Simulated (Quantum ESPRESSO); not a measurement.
Field gradients of HfSO from the PAW reconstruction of the field gradient on a scalar-relativistic PBE ground state (a modified build of Quantum ESPRESSO, JTH datasets), 22.5 Ha, k-mesh 4×4×4 through Γ:

```
HfOS
1.0
    5.65966     0.00000     0.00000
    0.00000     5.65966     0.00000
    0.00000     0.00000     5.65966
Hf S O
4 4 4
Direct
  0.67953   0.82047   0.17953
  0.82047   0.17953   0.67953
  0.17953   0.67953   0.82047
  0.32047   0.32047   0.32047
  0.91839   0.41839   0.08161
  0.58161   0.58161   0.58161
  0.41839   0.08161   0.91839
  0.08161   0.91839   0.41839
  0.40489   0.59511   0.09511
  0.09511   0.40489   0.59511
  0.90489   0.90489   0.90489
  0.59511   0.09511   0.40489
```
The cell comes from the Materials Project (a computed structure). It is HfSO in P2₁3; whether this form has been observed was not checked. Stability against distortions was not tested. The run has no spin polarisation.

Vzz is the sum of three terms, each taken along its main axis: the smooth valence density, the ions (nucleus and frozen core) with the augmentation charges of all other spheres, and the all-electron minus smooth density in the atom's own sphere. The split hangs on the datasets.  Cores are frozen. Against all-electron runs on small test molecules, this scheme's |Vzz| missed by −3 % on S, −2 to +6 % on O. Hf had no test against all-electron runs. Spin–orbit coupling is left out, a limit on Hf.

```json
[
 {"site": "Hf (atoms 1, 2, 3, 4)", "smooth valence density": "0.110", "ions and other spheres": "-0.110", "own sphere": "…", "Vzz (a.u.)": "…"},
 {"site": "S (atoms 5, 6, 7, 8)", "smooth valence density": "-0.037", "ions and other spheres": "0.028", "own sphere": "…", "Vzz (a.u.)": "…"},
 {"site": "O (atoms 9, 10, 11, 12)", "smooth valence density": "0.251", "ions and other spheres": "-0.312", "own sphere": "…", "Vzz (a.u.)": "…"}
]
```

Task: Some entries are withheld; supply them.

Result: 
- Hf (atoms 1, 2, 3, 4), own sphere: 1.485
- Hf (atoms 1, 2, 3, 4), Vzz (a.u.): 1.485
- S (atoms 5, 6, 7, 8), own sphere: -0.203
- S (atoms 5, 6, 7, 8), Vzz (a.u.): -0.212
- O (atoms 9, 10, 11, 12), own sphere: -0.162
- O (atoms 9, 10, 11, 12), Vzz (a.u.): -0.223
